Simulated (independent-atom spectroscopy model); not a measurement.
# X-ray reflectivity of ZnO / TiO₂ / Si

Model calculation of the specular X-ray reflectivity by Parratt recursion with Névot-Croce roughness and Henke factors; no beam divergence or background; θ is the grazing angle of incidence, not 2θ. Photon energy 8047.8 eV; layers from the top.

```tsv
layer	density (g/cm³)	thickness (nm)	roughness of its top (nm)
ZnO	5.16	54.5	0.41
TiO₂	3.99	3.24	0.2
Si	2.33	substrate	0.52
```

(θ (°), log₁₀ R): (0.070, 0.00), (0.090, -0.01), (0.110, -0.01), (0.130, -0.01), (0.150, -0.01), (0.170, -0.01), (0.190, -0.01), (0.210, -0.02), (0.230, -0.02), (0.250, -0.02), (0.270, -0.03), (0.290, -0.04), (0.310, -0.12), (0.330, -0.43), (0.350, -1.22), (0.370, -0.80), (0.390, -1.62), (0.410, -1.12), (0.430, -1.51), (0.450, -1.73), (0.470, -1.46), (0.490, -1.93), (0.510, -1.98), (0.530, -1.77), (0.550, -2.13), (0.570, -2.28), (0.590, -2.05), (0.610, -2.26), (0.630, -2.53), (0.650, -2.33), (0.670, -2.41), (0.690, -2.67), (0.710, -2.60), (0.730, -2.58), (0.750, -2.78), (0.770, -2.81), (0.790, -2.75), (0.810, -2.91), (0.830, -3.00), (0.850, -2.90)

The reflectivity stays below one half from 0.33° on. Away from its ends the grid shows 9 minima deeper than 0.02 in log₁₀ R, and log₁₀ R is -2.9 at 0.85°. Above the critical angle this step would barely resolve the fastest fringes.
